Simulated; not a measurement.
C:
```cif
data_C12
_chemical_formula_sum 'C12'
_space_group_name_H-M_alt 'P41212'
_space_group_IT_number 92
_space_group_name_Hall 'P 4abw 2nw'
_cell_length_a 3.79578
_cell_length_b 3.79578
_cell_length_c 4.67224
_cell_angle_alpha 90.000
_cell_angle_beta 90.000
_cell_angle_gamma 90.000
loop_
_atom_site_label
_atom_site_type_symbol
_atom_site_symmetry_multiplicity
_atom_site_Wyckoff_symbol
_atom_site_fract_x
_atom_site_fract_y
_atom_site_fract_z
_atom_site_occupancy
C1 C 4 a 0.42394 0.42394 0.00000 1
C2 C 8 b 0.12115 0.33293 0.21637 1
```

Relaxed at zero pressure with the unnamed program at the r²SCAN level (PAW).

Task: The volume is lowered by 3 % and shape and atoms relax at that volume. What pressure results, and how do the axes share the change?

Result: 13.2 GPa; a -0.9 %, b -0.9 %, c -1.2 %; the energy rises by 7 meV/atom.

Task: The gap sampled on the k-mesh is 5.38 eV before. And after?

Result: 5.43 eV.

Task: Give the new structure.

Result: 
Space group P4₁2₁2 (No. 92); a = 3.761 Å, b = 3.761 Å, c = 4.617 Å, α = 90.00°, β = 90.00°, γ = 90.00°

```tsv
atom	site	symmetry	x	y	z
C	4a	..2	0.4239	0.4239	0.0000
C	8b	1	0.1209	0.3330	0.2176
```

The phase is kept; no other phase was compared at this pressure.

Space group P4_12_12. The start of the workflow was typed in or built on a structure type; neither database checked (COD, Materials Project) lists it. It is not the phase usual at ambient conditions (space group No. 194, 227). Symmetry was held in the r²SCAN relaxation; its stability against distortions is not shown here. The volume moved by 26 % from the start of the relaxation.

Potentials: the earlier of the program's two PAW sets. The files were generated under PBE; for other functionals the program regenerates the frozen cores, and for LDA and PBEsol the local potential too.
